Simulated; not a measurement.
Input file for the program:

Input:
```yaml
crystal:
  lattice:
    - [-2.3917873836, 2.3917873836, 1.3672343885]
    - [2.3917873836, -2.3917873836, 1.3672343885]
    - [2.3917873836, 2.3917873836, -1.3672343885]
  atoms:
    - { symbol: Ga, position: [0.25, 0.75, 0.5] }
    - { symbol: P, position: [0.0, 0.0, 0.0] }
kpoints:
  mp_grid: { grid: [17, 17, 17] }
  band_path:
    path:
      - [[0.0, 0.0, 0.0], [0.0, 0.0, 0.5], [-0.5, 0.5, 0.5], [0.0, 0.0, 0.0], [0.3316922417, 0.3316922417, -0.3316922417]]  # Γ-X-M-Γ-Z
      - [[-0.3316922417, 0.6683077583, 0.3316922417], [-0.5, 0.5, 0.5]]  # Z_0-M
      - [[0.0, 0.0, 0.5], [0.25, 0.25, 0.25], [0.0, 0.5, 0.0], [0.0, 0.0, 0.0]]  # X-P-N-Γ
    npoints: 14
basis: { xc_grid: 2 }
hamiltonian:
  xc: lda
  pseudopotentials: { kind: paw }
scf:
  n_extra_bands: 8
  convergence: { dr2_threshold: 0.0000000001 }
  occupations: { method: gaussian, width: 0.05 }
checkpoint: { write: metal.run }
output:
  forces: true
  stress: true
  eigenvalues: true
  cutoff_correction: 700 eV
  dos:
    e_range: [-15.0, 12.0]
    de: 0.05
    nscf_kmesh: { grid: [26, 26, 26] }
    projected: { site_lists: { cell: [Ga, P] } }
```

Output (shortened):

```
Pseudopotential: Ga, paw, valence charge 13
Pseudopotential: P, paw, valence charge 5
Functional definition: SPW92
Crystal: 2 atoms, lattice volume = 31.286 Å³
Basis set: ecut = 420 eV, 581 PW (Γ), exchange–correlation on 50×50×50 points (8 copies of the dense FFT grid, shifted against one another)
Bands: 17, of which v1, the nominal top of the filled ones, is band 9 counted from 1 (8 counted from 0)
Symmetry: 8 space group operations
Space group: I-4m2 (ITA 119), of the structure as read, at distance tolerance 3.2e-5 Å
k-points: 405 of 4913 (time reversal used)
SCF iter   1: F=—  HF=-4432.963245 eV  |F-HF|=—  |Δ(HF+E_count)|=         —  Δρ=6.70e-3  dr2=1.42e-2  ethr=1.77e-3  ⟨swp⟩=6.0  Hψ=42255  notcnv=0  defer=61
preconditioner: auto → none
SCF iter   2: F=—  HF=-4432.959466 eV  |F-HF|=—  |Δ(HF+E_count)|=   3.78e-3  Δρ=4.30e-3  dr2=4.89e-3  ethr=7.91e-5  ⟨swp⟩=1.4  Hψ=10390  notcnv=0  defer=680
SCF iter   3: F=—  HF=-4432.958958 eV  |F-HF|=—  |Δ(HF+E_count)|=   5.09e-4  Δρ=2.68e-3  dr2=1.48e-3  ethr=2.72e-5  ⟨swp⟩=2.0  Hψ=10023  notcnv=0  defer=680
SCF iter   4: F=—  HF=-4432.958012 eV  |F-HF|=—  |Δ(HF+E_count)|=   9.45e-4  Δρ=1.08e-3  dr2=1.84e-4  ethr=8.19e-6  ⟨swp⟩=2.0  Hψ=7928  notcnv=0  defer=680
SCF iter   5: F=—  HF=-4432.957890 eV  |F-HF|=—  |Δ(HF+E_count)|=   1.22e-4  Δρ=1.17e-4  dr2=4.62e-6  ethr=1.02e-6  ⟨swp⟩=2.1  Hψ=8973  notcnv=0  defer=680
SCF iter   6: F=—  HF=-4432.957889 eV  |F-HF|=—  |Δ(HF+E_count)|=   1.29e-6  Δρ=6.47e-5  dr2=9.63e-7  ethr=2.57e-8  ⟨swp⟩=2.0  Hψ=6797  notcnv=0  defer=680
SCF iter   7: F=—  HF=-4432.957889 eV  |F-HF|=—  |Δ(HF+E_count)|=   3.28e-8  Δρ=5.60e-5  dr2=4.84e-7  ethr=5.35e-9  ⟨swp⟩=1.0  Hψ=5663  notcnv=0  defer=680
SCF iter   8: F=—  HF=-4432.957889 eV  |F-HF|=—  |Δ(HF+E_count)|=   2.36e-7  Δρ=1.29e-5  dr2=2.58e-8  ethr=2.69e-9  ⟨swp⟩=2.0  Hψ=7693  notcnv=0  defer=680
SCF iter   9: F=-4432.957889 eV  HF=-4432.957889 eV  |F-HF|=5.09e-11  |Δ(HF+E_count)|=   1.30e-8  Δρ=5.10e-7  dr2=4.42e-11  ethr=1.00e-12  ⟨swp⟩=9.2  Hψ=41128  notcnv=0
SCF 1 converged in 9 iterations: F = -4432.957889 eV  dr2 = 4.42e-11
NSCF: frozen V_eff on 115 k-points
NSCF: frozen V_eff on 1330 k-points
SCF converged after 9 iterations
Free energy (F): -4432.957889 eV
Harris-Foulkes:  -4432.957889 eV  (|F-HF|=5.09e-11)
Internal energy: -4432.957115 eV  (E = F + TS)
E sigma→0 (E₀):  -4432.957502 eV
Entropy (-TS):   -0.000774 eV (-0.387 meV/atom)
Estimated correction to a cutoff of 700 eV: -0.002179 eV
Fermi energy:    10.865332 eV
--- Per-component energies (eV) ---
  E_band       = -2.982042
  E_kinetic    = 187.630188
  E_local      = -1933.085330  (includes V_loc(G=0)·N_el)
  E_nonlocal   = 460.875503
  E_hartree    = 911.256719
  E_xc         = -131.247660
  E_vxc        = -121.055706  (∫ρ·V_xc dr)
  E_paw        = -2451.465243  (= ΣΔE_a)
  E_vpaw       = -419.860412  (= ΣTr[D̂ρ^β])
  E_aug_tail   = -0.000109  (compensation charges beyond the density's cutoff)
  E_ewald      = -1478.767014
  E_core_change = 1.845831  (= ΣΔE_core)
  E_smearing   = -0.000774  (= −TS)
  E_closure    = 0.000000  (closes the sum)
  Σ components = -4432.957889   (vs F -4432.957889, Δ=0.00e0)
  [band-id]    e_kinetic+e_local+e_nonlocal+2·e_hartree+e_vxc+e_vpaw+e_augmentation_tail = -2.982427   (vs E_band -2.982042, Δ=-3.85e-4)
--- Forces (eV/Å), atoms counted from 1 ---
  atom   1  Ga     0.00000000     0.00000000     0.00000000
  atom   2  P      0.00000000     0.00000000     0.00000000
  max |Σ_I F_I| component: 5.55e-17 eV/Å
--- Stress (GPa, compression-positive) ---
        0.000135       0.000000       0.000000
        0.000000       0.000135       0.000000
        0.000000       0.000000       0.000923
  P = ⅓ Tr σ = 0.0004 GPa (0.004 kbar)
--- Band table (eV; the first three rows and the last of 405) ---
  k-point 0: bands = ["-4.5681", "-4.3342", "-4.3062", "-4.2070", "-4.2070", "-3.5143", "8.1457", "8.1457", "8.5042", "14.1338", "15.5867", "20.0187", "20.0187", "20.8102", "20.9825", "23.7280", "23.7280"]
  k-point 1: bands = ["-4.5659", "-4.3326", "-4.3081", "-4.2077", "-4.2062", "-3.4757", "7.2587", "8.1885", "9.2926", "14.3257", "15.5513", "19.2625", "19.8410", "20.9459", "21.5101", "23.6026", "23.7225"]
  k-point 2: bands = ["-4.5602", "-4.3280", "-4.3137", "-4.2095", "-4.2037", "-3.3598", "6.1804", "8.3156", "10.0844", "14.8793", "15.4480", "18.2344", "19.3819", "20.8419", "22.2220", "23.3376", "23.6185"]
  k-point 404: bands = ["-4.6072", "-4.5468", "-4.2122", "-4.1867", "-4.1866", "0.4342", "3.7711", "4.2431", "4.8335", "14.3264", "16.8109", "22.6428", "22.6800", "25.4929", "26.2906", "26.4683", "26.5915"]
```

Cost: around 40 core-seconds (rough) on shared cores.

The workflow started from a Materials Project entry (that database holds measured and hypothetical structures alike); the Crystallography Open Database copy checked does not list it. It is not the phase usual at ambient conditions (space group No. 216). Symmetry was held in the LDA relaxation; of distortions, only those at the zone centre were tested. Spin–orbit coupling is left out wherever it is not named.

Potentials: the later of the program's two PAW sets.

The program is a plane-wave DFT code.
